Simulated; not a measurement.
EuB2Rh3:
```
CELL_PARAMETERS angstrom
      5.56258     0.00000     0.00000
     -2.78129     4.81734     0.00000
      0.00000     0.00000     2.91631
ATOMIC_POSITIONS crystal
  Eu 0.00000 0.00000 0.00000
  Rh 0.50000 0.00000 0.50000
  Rh 0.50000 0.50000 0.50000
  Rh 0.00000 0.50000 0.50000
  B  0.33333 0.66667 0.00000
  B  0.66667 0.33333 0.00000
```
Starting moments (μB, in the order of the atoms Eu Rh Rh Rh B B): 6.9 0.0 0.0 0.0 0.0 0.0.

Relaxed with PBEsol.

**Question.** Map the electron localisation function on the plane through (0.000, 0.000, 0.000) spanned by u = [0, 0, 1] and v = [1, -1, 0] in lattice vectors, from plane-wave PAW PBEsol.

**Answer.** x is the fraction of u, y of v (the angle between them is 90°; rows are the nearest grid lines); atoms in the plane: Eu at (0.00, 0.00), Rh at (0.50, 0.50), B at (0.00, 0.33), B at (0.00, 0.67).
```
|  +@@%+. .+%@@+  |
|%@@@%*-. .-*%@@@%|
|@@@%*-.....-*%@@@|
|::....::-::....::|
|..:::---=---:::..|
|**++==-----==++**|
|###*+==---==+*###|
|..=##*=---=*##=..|
|  :*#*+---+*#*:  |
|%%%#+-------+#%%%|
|%#*=-=+***+=-=*#%|
|=-:-+%@@@@@%+-:-=|
|=-:-+%@@@@@%+-:-=|
|%#*=-=+***+=-=*#%|
|%%%#+-------+#%%%|
|  :*#*+---+*#*:  |
|..=##*=---=*##=..|
|###*+==---==+*###|
|**++==-----==++**|
|..:::---=---:::..|
|::....::-::....::|
|@@@%*-.....-*%@@@|
|%@@@%*-. .-*%@@@%|
|  +@@%+. .+%@@+  |
```
Scale: ten equal steps from 0.001 (start of ' ') to 0.792 (end of '@'), in the order ' .:-=+*#%@'; x runs from 0.000 to 1.00, y from 0.000 (bottom) to 1.00 (top).

The density is the valence pseudo-density with augmentation charge, so density and ELF within about 1 Å of a nucleus are not all-electron values.

Space group P6/mmm. The workflow started from an entry of the Crystallography Open Database (COD). Its standing as an ambient phase is unchecked. The cell was relaxed with PBEsol under the symmetry of its start; its stability against distortions is not shown here. Magnetic state: ferromagnetic, the only order run, not a proven ground state. Caveat: open 4f shells can settle in a state that is not the lowest. No Hubbard U is applied. Scalar-relativistic: spin–orbit coupling is off unless named, which matters more the heavier the elements.

Potentials: the later of the program's two PAW sets.
